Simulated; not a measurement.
The relaxed structure here is a generated cell of TaS2: the first start was made by placing the elements on the sites of a structure type, and the end was not matched to a known phase here, so it may be hypothetical. Known forms of TaS2 include space group No. 164.

One stationary structure of TaS2. All values below come from PBE (plane waves to 420 eV, PAW, scalar-relativistic).

```cif
data_S4Ta2
_chemical_formula_sum 'Ta2 S4'
_space_group_name_H-M_alt 'P 1'
_space_group_IT_number 1
_cell_length_a 6.00421
_cell_length_b 6.00421
_cell_length_c 6.00421
_cell_angle_alpha 132.258
_cell_angle_beta 132.258
_cell_angle_gamma 69.822
loop_
_space_group_symop_operation_xyz
  'x, y, z'
loop_
_atom_site_label
_atom_site_type_symbol
_atom_site_fract_x
_atom_site_fract_y
_atom_site_fract_z
_atom_site_occupancy
Ta1 Ta 0.50000 0.50000 0.00000 1
Ta2 Ta 0.25000 0.75000 0.50000 1
S1 S 0.24499 0.24499 0.00000 1
S2 S 0.99499 0.49499 0.50000 1
S3 S 0.50501 0.00501 0.50000 1
S4 S 0.75501 0.75501 0.00000 1
```

Task: Determine the symmetry and give the standard cell with its independent sites.

Result: Space group I4₁/amd, origin choice 1 (No. 141); a = 4.8596 Å, b = 4.8596 Å, c = 9.8474 Å, α = 90.00°, β = 90.00°, γ = 90.00°

```tsv
atom	site	symmetry	x	y	z
Ta	4b	-4m2	0.0000	0.0000	0.5000
S	8e	2mm.	0.0000	0.0000	0.2450
```

This is the anatase type.

Task: Give the shortest distances between elements (the closest pairs, up to four, under 3.6 Å).

Result: S–Ta 2.43 Å; S–S 3.39 Å; Ta–Ta 3.46 Å.

Volume per atom: 19.38 Å³
Density: 7.00 g/cm³
Band gap: no gap (metallic)
Density of states at the Fermi level: about 0.36 states/eV/atom (0.05 eV Fermi–Dirac broadening, 14×14×14 k-mesh)

No spin polarisation in the result.

The run could not lose the symmetry of its start, so the end can be a saddle point.
